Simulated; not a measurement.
**W₂CH₂O₂ as a free-standing sheet: computed properties**

W2CH2O2:
```xyz
7
Lattice="2.9724 0.0000 0.0000 -1.4862 2.5742 0.0000 0.0000 0.0000 41.0000" Properties=species:S:1:pos:R:3 pbc="T T F"
H      0.0000     0.0000    16.8000
O      0.0000     0.0000    17.7873
W      1.4862     0.8581    19.2359
C      0.0000     0.0000    20.5000
W      0.0000     1.7161    21.7641
O      0.0000     0.0000    23.2127
H      0.0000     0.0000    24.2000
```
The layer is periodic in x and y and isolated along z.

Method: plane-wave PAW PBE. Lattice and atoms are relaxed at this level; other levels are named.

### Structure

```
Quantity                                    Result
-------------------------------------  -----------
In-plane lattice                       a = 2.972 Å
Distance between the outermost nuclei       7.40 Å
```

### Electronic structure

```
Item                            Result
----------------------------  --------
Electronic character          metallic
Work function                  2.53 eV
Gap with spin–orbit coupling      none
```

### Phonons

```
Property                                          Result
-----------------------------  -------------------------
Highest zone-centre frequency                 3328 cm^-1
Dynamical stability at Γ       no clearly imaginary mode
```

Space group P-3m1 (M2XT2 MXene (hcp sites)-type). The layer was typed in or built on a layer type; whether it exists free-standing was not checked. The PBE relaxation kept the symmetry of its start. No spin polarisation was allowed. No Hubbard U is applied. As this level gives no gap, phonon frequencies hold no LO–TO term and depend on the k-mesh and smearing (Fermi–Dirac, 0.1 eV here). Spin–orbit coupling is left out wherever it is not named.

Potentials: the later of the program's two PAW sets.
